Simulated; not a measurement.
With PBE in a plane-wave PAW code, GaSe in the trigonal phase (R3m; Ga on 3a, Ga on 3a, Se on 3a, Se on 3a) relaxes to a = 3.816 Å, c = 27.302 Å. Ga on 3a has 3 nearest neighbours from 2.50 Å (trigonal pyramidal); Ga on 3a has 3 nearest neighbours from 2.50 Å (trigonal pyramidal); Se on 3a has 3 nearest neighbours from 2.50 Å (trigonal pyramidal); Se on 3a has 3 nearest neighbours from 2.50 Å (trigonal pyramidal). Its formation energy from the elements is -0.59 eV/atom, with no fitted shifts.

It is gapped at this level: 1.33 eV (smallest direct gap 1.36 eV). The electron mass is 0.14, 0.14, 0.28 mₑ (principal values). The hole mass is 0.32, 1.8, 22 mₑ (principal values).

The workflow started from a Materials Project entry (that database holds measured and hypothetical structures alike); the Crystallography Open Database copy checked does not list it. It is not the phase usual at ambient conditions (space group No. 194). Symmetry was held in the PBE relaxation; whether a distortion lowers the energy is not shown. A crystal of weakly bound layers computed without a dispersion correction: the cell and the soft elastic constants depend strongly on that. The references are the lowest solids computed at this level, not always the standard phases. Scalar-relativistic: spin–orbit coupling is off unless named, which matters more the heavier the elements.

Potentials: the later of the program's two PAW sets.
